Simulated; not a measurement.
## Is this Sn2Te3O stable against decomposition?

Theory: DFT PBE, scalar-relativistic, plane waves, PAW. Settings: cutoff 420 eV, Γ-centred meshes spaced at most about 0.3 Å⁻¹, and about 0.25 Å⁻¹ or finer for metals (2π included), Gaussian smearing. No spin polarisation.

The zero of energy is the elements' standard structures at the same level (O₂ as a molecule); no fitted shifts are applied. The references include grey tin.

Temperature and zero-point effects are left out. Spin–orbit coupling, which can matter for Te, is left out. The reference form of Te is held partly by dispersion forces, which this level lacks.

The competitors are the elements and 13 reference phases of this chemical system (from databases or known types, among them Sn2O, Sn3O, Sn3O4, Sn3Te, SnO, SnO2, SnTe, SnTe3), relaxed at the same level; other known phases may be missing.

The candidate was reached from: Y2AlCo3 type (R-3m).

```cif
data_structure
_symmetry_space_group_name_H-M 'R-3m:H'
_symmetry_Int_Tables_number 166
_cell_length_a 7.0232
_cell_length_b 7.0232
_cell_length_c 11.0662
_cell_angle_alpha 90.000
_cell_angle_beta 90.000
_cell_angle_gamma 120.000
_cell_volume 472.72
loop_
_atom_site_label
_atom_site_type_symbol
_atom_site_symmetry_multiplicity
_atom_site_Wyckoff_symbol
_atom_site_fract_x
_atom_site_fract_y
_atom_site_fract_z
_atom_site_occupancy
Sn1 Sn 6 c 0.33333 0.66667 0.30052 1
Te1 Te 9 d 0.83333 0.16667 0.16667 1
O1 O 3 a 0.00000 0.00000 0.00000 1
```

Problem. Into what would it decompose?

Solution. Its formation energy is 0.174 eV/atom. The lowest competing mixture at this composition is this:

```
phase         space group             source  share of atoms  ΔE_f (eV/atom)
   Te                   -            element          0.2500           0.000
 SnO2  P4_2/mnm (No. 136)  Materials Project          0.2500          -1.612
 SnTe     Fm-3m (No. 225)  Materials Project          0.5000          -0.288
```

The mixture lies at -0.547 eV/atom, and the candidate lies 0.72 eV/atom above it. The candidate matches no cell in the subsets of the Crystallography Open Database and the Materials Project at hand. The margin is far too high for a likely synthesis.
